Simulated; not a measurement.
ZrCl3 in space group P-1 (No. 2; Zr on 2i, Cl on 2i, Cl on 2i, Cl on 2i) at seven volumes, plane-wave PAW r²SCAN+D4, shape and atoms relaxed at each. One row is withheld.

| V (Å³/atom) | P (GPa) | gap on the k-mesh (eV) |
|---|---|---|
| 23.761 | 2.19 | 0.44 |
| 24.544 | 1.24 | 0.49 |
| 25.328 | 0.51 | 0.54 |
| 26.111 | 0.00 | 0.58 |
| 26.894 | ? | ? |
| 27.678 | -0.57 | 0.63 |
| 28.461 | -0.67 | 0.65 |

Problem. Fit the shown pressures and predict the withheld one.

Solution. P = (3/2)B₀(x^(7/2) − x^(5/2))[1 + (3/4)(B′ − 4)(x − 1)] with x = (V₀/V)^(2/3). Least squares on the six rows gives V₀ = 26.120 Å³/atom, B₀ = 13.9 GPa, B′ = 11.79. At V = 26.894, x = 0.9807 and P = -0.34 GPa. The run itself gave -0.36 GPa.

Problem. Do the same for the gap.

Solution. A parabola in y = ln(V/V₀) gives E_g = 0.58 + (1.1)y + (-4)y² eV; at y = 0.0292 that is 0.61 eV. The run gave 0.61 eV.

The workflow started from a Materials Project entry (that database holds measured and hypothetical structures alike); the Crystallography Open Database copy checked does not list it. COD files the formula under space group No. 12, so this cell is another polymorph or a model. Its standing as an ambient phase is unchecked. Symmetry was held in the r²SCAN+D4 relaxation; whether a distortion lowers the energy is not shown. The run is not spin-polarised. Spin–orbit coupling is left out wherever it is not named.

Potentials: the later of the program's two PAW sets.
